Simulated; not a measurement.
Ti2N (anti-rutile, P4_2/mnm) at seven volumes, the unnamed program at the LDA level (PAW), shape and atoms relaxed at each. One row is withheld.

| V (Å³/atom) | P (GPa) |
|---|---|
| 10.680 | 26.79 |
| 11.032 | 16.43 |
| 11.384 | ? |
| 11.736 | 0.00 |
| 12.088 | -6.46 |
| 12.440 | -11.96 |
| 12.792 | -16.63 |

Fit the shown pressures and predict the withheld one.

P = (3/2)B₀(x^(7/2) − x^(5/2))[1 + (3/4)(B′ − 4)(x − 1)] with x = (V₀/V)^(2/3). Least squares on the six rows gives V₀ = 11.736 Å³/atom, B₀ = 232 GPa, B′ = 4.28. At V = 11.384, x = 1.0205 and P = 7.54 GPa. The run itself gave 7.57 GPa.

The workflow started from a Materials Project entry (that database holds measured and hypothetical structures alike); the Crystallography Open Database files this formula in space group No. 136, but the cells were not matched. Its standing as an ambient phase is unchecked. The LDA relaxation kept the symmetry of its start; of distortions, only those at the zone centre were tested. The run is not spin-polarised.

Potentials: the later of the program's two PAW sets.
